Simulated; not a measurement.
Input:

Input:
```yaml
crystal:
  lattice:
    - [2.9950184996, 0.0, 0.0]
    - [-1.4975092498, 2.5937621055, 0.0]
    - [0.0, 0.0, 3.2611342987]
  atoms:
    - { symbol: Al, position: [0.0, 0.0, 0.0] }
    - { symbol: B, position: [0.6666666667, 0.3333333333, 0.5] }
    - { symbol: B, position: [0.3333333333, 0.6666666667, 0.5] }
kpoints:
  mp_grid: { grid: [16, 16, 13] }
hamiltonian:
  xc: r2scan
  pseudopotentials: { paw: { folder: ./paw }, kind: paw }
scf:
  occupations: { method: fermi_dirac, width: 0.1 }
phonons:
  method: dfpt
  response_accuracy: low
  eigenvectors: true
  rigid_motions: translations
```

Output (shortened):

```
Pseudopotential: Al, paw, valence charge 3
Pseudopotential: B, paw, valence charge 3
Functional definition: r2SCAN
Crystal: 3 atoms, lattice volume = 25.334 Å³
Basis set: ecut = 500 eV, 647 PW (Γ), exchange–correlation on 120×120×120 points (125 copies of the dense FFT grid, shifted against one another)
Bands: 9, of which v1, the nominal top of the filled ones, is band 5 counted from 1 (4 counted from 0)
Symmetry: 24 space group operations
k-points: 889 of 3328 (irreducible under 2 space group operations, time reversal used)
SCF iter   1: F=—  HF=-854.614206 eV  |F-HF|=—  |Δ(HF+E_count)|=         —  Δρ=8.33e-2  dr2=3.08e0  dr2_τ=4.41e-1  ethr=3.10e-3  ⟨swp⟩=4.5  Hψ=51294  notcnv=0
preconditioner: auto → none
SCF iter   2: F=—  HF=-854.035918 eV  |F-HF|=—  |Δ(HF+E_count)|=   5.78e-1  Δρ=4.91e-2  dr2=1.09e0  dr2_τ=2.88e-3  ethr=3.10e-3  ⟨swp⟩=2.9  Hψ=22569  notcnv=0  defer=79
SCF iter   3: F=—  HF=-853.660189 eV  |F-HF|=—  |Δ(HF+E_count)|=   3.76e-1  Δρ=3.61e-3  dr2=2.12e-3  dr2_τ=1.05e-4  ethr=3.10e-3  ⟨swp⟩=3.0  Hψ=17641  notcnv=0  defer=83
SCF iter   4: F=—  HF=-853.662726 eV  |F-HF|=—  |Δ(HF+E_count)|=   2.54e-3  Δρ=7.26e-4  dr2=8.36e-5  dr2_τ=5.47e-6  ethr=2.35e-5  ⟨swp⟩=2.3  Hψ=18654  notcnv=0  defer=83
SCF iter   5: F=—  HF=-853.662837 eV  |F-HF|=—  |Δ(HF+E_count)|=   1.10e-4  Δρ=1.41e-4  dr2=3.00e-6  dr2_τ=5.91e-8  ethr=9.29e-7  ⟨swp⟩=2.1  Hψ=11763  notcnv=0  defer=83
SCF iter   6: F=—  HF=-853.662842 eV  |F-HF|=—  |Δ(HF+E_count)|=   5.36e-6  Δρ=2.06e-5  dr2=1.34e-7  dr2_τ=7.28e-9  ethr=3.33e-8  ⟨swp⟩=2.0  Hψ=11874  notcnv=0  defer=83
SCF iter   7: F=—  HF=-853.662842 eV  |F-HF|=—  |Δ(HF+E_count)|=   6.63e-8  Δρ=3.33e-6  dr2=1.84e-9  dr2_τ=1.25e-11  ethr=1.49e-9  ⟨swp⟩=2.0  Hψ=11949  notcnv=0  defer=82
SCF iter   8: F=—  HF=-853.662842 eV  |F-HF|=—  |Δ(HF+E_count)|=   2.36e-9  Δρ=2.90e-7  dr2=2.45e-11  dr2_τ=5.23e-13  ethr=2.04e-11  ⟨swp⟩=2.0  Hψ=12002  notcnv=0  defer=82
SCF iter   9: F=-853.662842 eV  HF=-853.662842 eV  |F-HF|=3.41e-13  |Δ(HF+E_count)|=  2.84e-12  Δρ=1.24e-8  dr2=2.62e-14  dr2_τ=2.38e-16  ethr=1.00e-12  ⟨swp⟩=5.8  Hψ=31480  notcnv=0
SCF 1 converged in 9 iterations: F = -853.662842 eV  dr2 = 2.62e-14
DFPT response loops at Γ: preconditioner auto → Kerker (q_TF=auto, 2.296 Å⁻¹) (partly filled bands, converged f_vac=0.000) …
SCF converged after 9 iterations
Free energy (F): -853.662842 eV
Harris-Foulkes:  -853.662842 eV  (|F-HF|=3.41e-13)
Internal energy: -853.650207 eV  (E = F + TS)
E sigma→0 (E₀):  -853.656524 eV
Entropy (-TS):   -0.012635 eV (-4.212 meV/atom)
Fermi energy:    12.157996 eV
--- Per-component energies (eV) ---
  E_band       = 41.760624
  E_kinetic    = 127.985615
  E_local      = -22.872979  (includes V_loc(G=0)·N_el)
  E_nonlocal   = 23.350608
  E_hartree    = 17.395884
  E_xc         = -101.391488
  E_vxc        = -118.544426  (∫ρ·V_xc dr)
  E_paw        = -633.995379  (= ΣΔE_a)
  E_vpaw       = -8.503252  (= ΣTr[D̂ρ^β])
  E_aug_tail   = 0.000001  (compensation charges beyond the density's cutoff)
  E_vtau       = 5.553288  (kinetic-family band-sum trace: ∫τ·v_τ [+ j·A + Jᵃ·Aᵃ] dr)
  E_ewald      = -264.025476
  E_core_change = -0.096993  (= ΣΔE_core)
  E_smearing   = -0.012635  (= −TS)
  E_closure    = 0.000000  (closes the sum)
  Σ components = -853.662842   (vs F -853.662842, Δ=0.00e0)
  [band-id]    e_kinetic+e_local+e_nonlocal+2·e_hartree+e_vxc+e_vpaw+e_augmentation_tail+e_vtau = 41.760623   (vs E_band 41.760624, Δ=-5.43e-7)
--- Band table (eV; the first three rows and the last of 889) ---
  k-point 0: bands = ["-4.8531", "6.4711", "10.3274", "10.3274", "11.3962", "15.5963", "15.5963", "19.3533", "22.1787"]
  k-point 1: bands = ["-4.7811", "5.8480", "10.3633", "10.3633", "12.1630", "15.6442", "15.6442", "19.3332", "22.1838"]
  k-point 2: bands = ["-4.5671", "4.5722", "10.4657", "10.4657", "13.8669", "15.7833", "15.7833", "19.2784", "22.1972"]
  k-point 888: bands = ["0.5685", "4.1017", "4.5774", "5.0658", "8.7515", "12.1803", "19.8916", "21.9595", "24.4579"]
--- Phonons (Γ-DFPT): 4 representative perturbations + reference, on 889 of 3328 k-points (Σ response iterations 19) ---
  ASR residual: 1.421e-4 → 0.000e0 eV/Å²; symmetrization residual: 5.052e-6 eV/Å²
  ASR residual per site (eV/Å²): 7.57e-5 1.42e-4 1.42e-4
  Γ frequencies (cm⁻¹): 0.00 0.00 0.00 301.20 301.20 428.16 505.72 987.46 987.46
  non-analytic LO–TO correction: not included (Born effective charges unavailable; polar crystals: no LO–TO splitting at Γ)
```

Cost: roughly 90 core-seconds on shared cores.

Space group P6/mmm. The r²SCAN relaxation kept the symmetry of its start. As this level gives no gap, phonon frequencies hold no LO–TO term and depend on the k-mesh and smearing (Fermi–Dirac, 0.1 eV here).

Potentials: the earlier of the program's two PAW sets. The files were generated under PBE; for other functionals the program regenerates the frozen cores, and for LDA and PBEsol the local potential too.

The program is a plane-wave DFT code.
